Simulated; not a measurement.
Monolayer Sb (flat triangular-type, P6/mmm in the vacuum cell, 1 atoms) under equal strain ε along x and y, atoms relaxed, r²SCAN+D4 (plane waves, PAW). Strained cells keep size and symmetry, so buckling is not allowed; words on stability below refer to the unstrained layer.

| ε (%) | tension xx (N/m) |
|---|---|
| -4 | -4.56 |
| -2 | -1.98 |
| 0 | 0.00 |
| 2 | 1.11 |
| 4 | ? |

Q: Fit the shown tensions and predict the withheld one.

A: A parabola gives σ = -0.04 + 76.6ε + (-919)ε² N/m, whose slope estimates C11 + C12. At ε = 0.04 that is 1.55 N/m. The run itself gave 2.23 N/m.

The layer was typed in or built on a layer type; whether it exists free-standing was not checked. It is flat by the symmetry kept. The r²SCAN+D4 relaxation kept the symmetry of its start; whether a distortion lowers the energy is not shown. Scalar-relativistic: spin–orbit coupling is off unless named, which matters more the heavier the elements.

Potentials: the later of the program's two PAW sets.
